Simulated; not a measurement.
MgTe:
```
CELL_PARAMETERS angstrom
      4.57661     0.00000     0.00000
     -2.28831     3.96346     0.00000
      0.00000     0.00000     7.45604
ATOMIC_POSITIONS crystal
  Mg 0.66667 0.33333 0.00068
  Mg 0.33333 0.66667 0.50068
  Te 0.66667 0.33333 0.62452
  Te 0.33333 0.66667 0.12452
```

Relaxed with r²SCAN.

Q: Map the valence electron density (e/Å³), cut off at 0.7 on the plane through (0.667, 0.333, 0.001) spanned by u = [0, 0, 1] and v = [1, -1, 0] in lattice vectors, from r²SCAN (plane waves, PAW).

A: x is the fraction of u, y of v (the angle between them is 90°; rows are the nearest grid lines); atoms in the plane: Mg at (0.00, 0.00), Mg at (0.50, 0.67), Te at (0.62, 0.00), Te at (0.12, 0.67).
```
y \ x   0.000  0.0811  0.189  0.270  0.351  0.459  0.541  0.649  0.730  0.811  0.919   1.00
------  -----  ------  -----  -----  -----  -----  -----  -----  -----  -----  -----  -----
1.00    0.700   0.700  0.033  0.017  0.033  0.309  0.700  0.700  0.700  0.317  0.700  0.700
0.925   0.700   0.191  0.053  0.025  0.032  0.235  0.700  0.700  0.630  0.214  0.169  0.700
0.850   0.172   0.265  0.168  0.073  0.043  0.137  0.343  0.400  0.201  0.081  0.072  0.172
0.775   0.350   0.700  0.617  0.239  0.097  0.137  0.192  0.118  0.057  0.030  0.092  0.350
0.700   0.640   0.700  0.700  0.515  0.183  0.700  0.700  0.056  0.024  0.019  0.126  0.640
0.625   0.608   0.700  0.700  0.489  0.174  0.700  0.700  0.054  0.024  0.019  0.122  0.608
0.550   0.274   0.624  0.512  0.205  0.082  0.083  0.098  0.053  0.027  0.018  0.073  0.274
0.450   0.051   0.080  0.062  0.032  0.018  0.023  0.035  0.032  0.019  0.012  0.021  0.051
0.375   0.015   0.020  0.015  0.009  0.007  0.012  0.017  0.017  0.011  0.007  0.009  0.015
0.300   0.014   0.018  0.013  0.008  0.006  0.011  0.017  0.017  0.011  0.007  0.009  0.014
0.225   0.027   0.034  0.024  0.013  0.011  0.030  0.058  0.063  0.039  0.020  0.017  0.027
0.150   0.054   0.062  0.036  0.019  0.020  0.094  0.251  0.333  0.181  0.075  0.039  0.054
0.0750  0.700   0.164  0.038  0.019  0.029  0.225  0.700  0.700  0.626  0.212  0.164  0.700
0.000   0.700   0.700  0.033  0.017  0.033  0.309  0.700  0.700  0.700  0.317  0.700  0.700
```

The density is the valence pseudo-density with augmentation charge, so density and ELF within about 1 Å of a nucleus are not all-electron values.

Space group P6_3mc (wurtzite). The r²SCAN relaxation kept the symmetry of its start; of distortions, only those at the zone centre were tested. Spin–orbit coupling is left out wherever it is not named.

Potentials: the later of the program's two PAW sets.
